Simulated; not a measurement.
ZnCl2 in space group I-42d (No. 122; Zn on 4a, Cl on 8d) under volume change, PBEsol (plane waves, PAW), shape and atoms relaxed at each volume.

```
V (Å³/atom)  E − E(relaxed) (meV/atom)  P (GPa)  gap on the k-mesh (eV)
-----------  -------------------------  -------  ----------------------
23.605                             5.2     0.84                    3.95
24.383                             ___      ___                     ___
25.161                             0.5     0.20                    4.03
25.939                             0.0     0.00                    4.06
26.717                             0.4    -0.17                    4.09
27.496                             1.5    -0.31                    4.11
28.274                             ___      ___                     ___
```

### Question
Some entries are withheld; supply them.

### Answer

- 28.274, E − E(relaxed) (meV/atom): 3.2
- 28.274, P (GPa): -0.42
- 28.274, gap on the k-mesh (eV): 4.13
- 24.383, E − E(relaxed) (meV/atom): 2.0
- 24.383, P (GPa): 0.47
- 24.383, gap on the k-mesh (eV): 3.99

### Question
What does a third-order Birch–Murnaghan fit give for V₀, B₀ and B′?

### Answer
V₀ = 25.90 Å³/atom, B₀ = 6.5 GPa, B′ = 7.2.

### Question
How does the gap respond to pressure near equilibrium?

### Answer
dE_g/d ln V ≈ 1.0 eV, so dE_g/dP = −(dE_g/d ln V)/B₀ ≈ -150 meV/GPa (for the gap sampled on this mesh).

Its axis ratio c/a = 1.78 departs by over 6 % from that of the usual cell of this phase: another minimum, or an error of the functional. Symmetry was held in the PBEsol relaxation; its stability against distortions is not shown here.

Potentials: the later of the program's two PAW sets.
